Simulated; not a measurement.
## Is this Sb3Au stable against decomposition?

The calculation used an electronic-structure code, DFT PBE, scalar-relativistic, plane waves, PAW. Settings: cutoff 420 eV, Γ-centred meshes spaced at most about 0.3 Å⁻¹, and about 0.25 Å⁻¹ or finer for metals (2π included), Gaussian smearing. No spin polarisation.

Energies over the elements count from the elements' standard structures at the same level, with no fitted energy shifts.

All energies are static (0 K, no zero-point motion). Spin–orbit coupling, which can matter for Au and Sb, is left out.

The competitors are the elements and 3 reference phases of this chemical system (from databases or known types: Sb2Au, Sb3Au, SbAu3), relaxed at the same level; other known phases may be missing.

The candidate was reached from: Ni3N type (P6_322).

Space group P6_322 (No. 182). a = 6.889 Å, b = 6.889 Å, c = 5.310 Å, α = 90.00°, β = 90.00°, γ = 120.00°
| atom | site | symmetry | x | y | z |
| --- | --- | --- | --- | --- | --- |
| Sb | 6g | .2. | 0.0000 | 0.7186 | 0.5000 |
| Au | 2c | 3.2 | 0.6667 | 0.3333 | 0.7500 |

The lowest competing mixture at this composition:

| phase | space group | source | share of atoms | ΔE_f (eV/atom) |
| --- | --- | --- | --- | --- |
| Sb | - | element | 0.2500 | -0.0015 |
| Sb2Au | Pa-3 (No. 205) | COD | 0.7500 | -0.072 |

The lowest database cell of Sb (-0.0015) lies slightly below the reference, hence the non-zero entry.

Question: What are the hull's energy here, the candidate's formation energy and its margin?

Answer: The hull lies at -0.054 eV/atom, the weighted sum of the last column. The candidate has 0.068 eV/atom, which is 122 meV/atom above it (123 meV/atom from unrounded values). The candidate matches no cell in the subsets of the Crystallography Open Database and the Materials Project at hand. It is metastable at best. Whether it is a true minimum wasn't tested by phonons. The Crystallography Open Database lists this formula in another space group (No. 229).
